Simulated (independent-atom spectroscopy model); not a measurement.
Simulated: specular X-ray reflectivity by Parratt recursion with Névot-Croce roughness and Henke factors; no beam divergence or background; θ is the grazing angle of incidence, not 2θ. Photon energy 8047.8 eV (λ = 1.5406 Å).

Problem. A film of WSe₂ lies on SrTiO₃ (density 5.12 g/cm³, roughness 0.1 nm). What thickness, density and surface roughness give this curve?

```csv
θ (°),log₁₀ R
0.09,-0.01
0.13,-0.02
0.17,-0.03
0.21,-0.03
0.25,-0.05
0.29,-0.06
0.33,-0.09
0.37,-0.19
0.41,-0.83
0.45,-0.87
0.49,-1.48
0.53,-1.42
0.57,-1.52
0.61,-2.08
0.65,-1.90
0.69,-1.90
0.73,-2.37
0.77,-2.42
0.81,-2.22
0.85,-2.46
0.89,-2.90
0.93,-2.62
0.97,-2.57
1.01,-2.94
1.05,-3.16
1.09,-2.84
1.13,-2.90
1.17,-3.33
1.21,-3.34
1.25,-3.06
1.29,-3.19
1.33,-3.65
1.37,-3.50
1.41,-3.27
1.45,-3.46
1.49,-3.91
1.53,-3.65
1.57,-3.47
1.61,-3.70
1.65,-4.13
1.69,-3.80
1.73,-3.65
1.77,-3.92
1.81,-4.31
1.85,-3.95
1.89,-3.83
1.93,-4.12
1.97,-4.47
2.01,-4.09
2.05,-3.99
```

Solution. The curve was made with thickness 27.5 nm, density 8.71 g/cm³ and roughness 0.18 nm. In a fit the fringe spacing fixes the thickness, the fringe contrast, and the critical angle where the film's is the higher one, the density, and the decay at high angle the roughness. Three successive clear minima on this grid, from 1.65° to 1.97°, give λ/(2Δsin θ) ≈ 28 nm without a refraction correction.
